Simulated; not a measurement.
Calculated ⁸⁷Sr NMR of the central transition for SrH12Br2O6

Cell: an entry of the Crystallography Open Database (COD), its atoms then relaxed with PBE in this cell.

Space group P321 (No. 150); a = 8.2040, c = 4.1590 Å, γ = 120.00°.

| site | Wyckoff | site symmetry | x | y | z |
| --- | --- | --- | --- | --- | --- |
| Sr | 1a | 32. | 0.0000 | 0.0000 | 0.0000 |
| H2 | 6g | 1 | 0.0959 | 0.4332 | 0.9056 |
| H8 | 6g | 1 | 0.3447 | 0.2356 | 0.5136 |
| Br | 2d | 3.. | 0.3333 | 0.6667 | 0.5847 |
| O16 | 3f | .2. | 0.7839 | 0.0000 | 0.5000 |
| O19 | 3e | .2. | 0.3132 | 0.0000 | 0.0000 |

One atom of each set is listed.

Computed with an electronic-structure code: DFT, r2SCAN, plane waves and PAW, scalar-relativistic, 500 eV cutoff, Γ-centred 3×3×5 k-points, Fermi–Dirac smearing 0.02 eV.

⁸⁷Sr has I = 9/2 and Q = 305.0 mb (Pyykkö 2018); at 35.2 T its Larmor frequency is ν₀ = 65.2 MHz. Only the quadrupole interaction is simulated: positions count from each site's isotropic chemical shift, and J coupling is left out, as are shift anisotropy and dipolar coupling, which fast spinning averages.

(1) Give C_Q, η, the quadrupolar product P_Q = |C_Q|(1 + η²/3)^½, the second-order isotropic shift and the breadth of the pattern (fast magic-angle spinning) for each Sr site.

Results:

(1) 

```tsv
site	first shell	C_Q (MHz)	η	P_Q (MHz)	δ_QIS (ppm)	breadth (kHz)
Sr	9 O at 2.57–2.73 Å	7.35	0.00	7.35	-17.7	2.47
```

δ_QIS = −(ν_Q²/30ν₀²)[I(I+1) − 3/4](1 + η²/3) × 10⁶ ppm with ν_Q = 3|C_Q|/[2I(2I−1)]; it falls as 1/B₀² in ppm, and the breadth as 1/B₀ in kHz.

An axis of threefold or higher order runs through Sr, so V_zz lies along it and η is zero.

The largest force is 0.5 eV/Å, so the atoms aren't at the calculated equilibrium and relaxing them would move these values. Without spin–orbit coupling (the program notes it for Sr) the gradients can shift by some per cent, and by up to a factor of two, as the program warns. The entry's hydrogen positions were far off; the other atoms hardly move on relaxation.

The run behind this (21 atoms in its input) took 45 s (wall time) on 2 threads of Intel Xeon at 2.5 GHz (Skylake/Cascade Lake), with a peak memory of 0.96 GiB. The command was `dft run input.yaml --threads 2 --pin off --max-ram 5120MiB --backend cpu --events-out ev --progress --plain --runs-dir out`. The host was shared, and the program was a development build.
